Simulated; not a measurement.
**ZrS, one cell by several methods**

```yaml
crystal:
  lattice:
    - [0.00000, 2.62500, 2.62500]
    - [2.62500, 0.00000, 2.62500]
    - [2.62500, 2.62500, 0.00000]
  atoms:
    - { symbol: Zr, position: [0.00000, 0.00000, 0.00000] }
    - { symbol: S, position: [0.50000, 0.50000, 0.52155] }
```

Atoms are numbered in the order listed.

The geometry is COD entry 9008781, unchecked; take it as a test cell. It differs from other determinations. The listed cell was then made from it by scaling, straining or moving an atom.

Levels of theory: DFT, PBE, PAW with the program's default frozen-core files, scalar-relativistic; DFT, PBE, all-electron PAW with datasets made for the crystal, scalar-relativistic; DFT, PBE, all-electron LAPW, scalar-relativistic.

For PAW: a Γ-centred 8×8×8 k mesh, Fermi–Dirac smearing of 0.02 eV, cutoff 420 eV, no spin polarisation. The crystal-made all-electron datasets (AE datasets) take a cutoff of 260 eV at this cell. LAPW targets a basis error of 1 meV/atom. The runs share mesh, smearing and spin set-up. Plane-wave (PAW) pressures include the program's estimate of the Pulay term.

Stress and pressure are positive in compression.

The change that made this cell: atom 2 (S) moved by (0.0566, 0.0566, 0.0000) Å.

| quantity | PAW | AE datasets | LAPW |
| --- | --- | --- | --- |
| pressure (GPa) | -1.40 | -1.36 | -1.36 |
| stress xx (GPa) | ? | -1.13 | -1.13 |
| stress zz (GPa) | -1.87 | -1.83 | -1.83 |
| stress xy (GPa) | -0.36 | -0.36 | -0.36 |
| force on Zr1, x (eV/Å) | 0.282 | 0.283 | 0.283 |
| force on S2, x (eV/Å) | -0.282 | -0.283 | -0.283 |

Task: What belongs in the row "stress xx (GPa)", column "PAW"?

Result: -1.17.

Time and hardware: 3 timed runs behind this (inputs of 2 atoms) took 6.7 to 23 s of wall time each, on one thread (processor not recorded). The program was a development build.
